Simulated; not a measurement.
The relaxed structure here is a generated cell of Te2Mo: the first start was made by placing the elements on the sites of a structure type, and the end was not matched to a known phase here, so it may be hypothetical. Known forms of Te2Mo include space group No. 194.

A relaxed structure of Te2Mo. Level of theory: PBE (plane waves to 420 eV, PAW, scalar-relativistic).

```xyz
12
Lattice="3.0566 -5.6945 0.0000 3.0566 5.6945 0.0000 0.0000 0.0000 11.0861" Properties=species:S:1:pos:R:3 pbc="T T T"
Te     3.0566     3.2678     8.3146
Te     3.0566    -3.2678     2.7715
Te     2.9189     0.0000     5.5430
Te     3.1943     0.0000     0.0000
Te     2.9662     4.3966     4.4015
Te     3.1470     4.3966     1.1416
Te     2.9662    -4.3966     6.6846
Te     3.1470    -4.3966     9.9445
Mo     2.3634     2.4129    10.6673
Mo     3.7498     2.4129     5.9619
Mo     2.3634    -2.4129     0.4188
Mo     3.7498    -2.4129     5.1242
```

Find the space group and the Wyckoff positions (tolerance 0.01 Å).

Space group C222₁ (No. 20); a = 6.1132 Å, b = 11.3890 Å, c = 11.0861 Å, α = 90.00°, β = 90.00°, γ = 90.00°

| atom | site | symmetry | x | y | z |
|---|---|---|---|---|---|
| Te | 4b | .2. | 0.0000 | 0.2131 | 0.7500 |
| Te | 4a | 2.. | 0.4775 | 0.0000 | 0.0000 |
| Te | 8c | 1 | 0.0148 | 0.1140 | 0.3970 |
| Mo | 8c | 1 | 0.1134 | 0.7119 | 0.0378 |

Give the shortest distances between elements (the closest pairs, up to four, under 3.6 Å).

Mo–Te 2.59 Å; Te–Te 3.26 Å; Mo–Mo 3.29 Å.

The volume per atom is 32.16 Å³. The density comes out as 6.04 g/cm³ and the band gap comes out as no gap (metallic). The density of states at the Fermi level is about 0.76 states/eV/atom (0.05 eV Fermi–Dirac broadening, 7×7×4 k-mesh).

The final calculation was run without spin polarisation, so it does not test for magnetism.

The run could not lose the symmetry of its start, so the end can be a saddle point.
